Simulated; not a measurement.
VO2 (rutile, P4_2/mnm) at seven volumes, PBEsol (plane waves, PAW), shape and atoms relaxed at each. One row is withheld.

| V (Å³/atom) | P (GPa) |
|---|---|
| 8.746 | 28.80 |
| 9.034 | 17.55 |
| 9.323 | ? |
| 9.611 | 0.00 |
| 9.899 | -6.84 |
| 10.188 | -12.45 |
| 10.476 | -16.87 |

Q: Fit the shown pressures and predict the withheld one.

A: P = (3/2)B₀(x^(7/2) − x^(5/2))[1 + (3/4)(B′ − 4)(x − 1)] with x = (V₀/V)^(2/3). Least squares on the six rows gives V₀ = 9.608 Å³/atom, B₀ = 243 GPa, B′ = 4.95. At V = 9.323, x = 1.0203 and P = 7.88 GPa. The run itself gave 8.11 GPa.

This is a known high-temperature phase of the composition, computed here at zero temperature and at the pressures in the table. The cell was relaxed with PBEsol under the symmetry of its start; its stability against distortions is not shown here. Spin order of the final state: ferromagnetic, chosen from 2 collinear starts compared on coarse meshes (ties went to the first, and starts can fall back to one state), not a proven ground state. No Hubbard U is applied.

Potentials: the later of the program's two PAW sets.
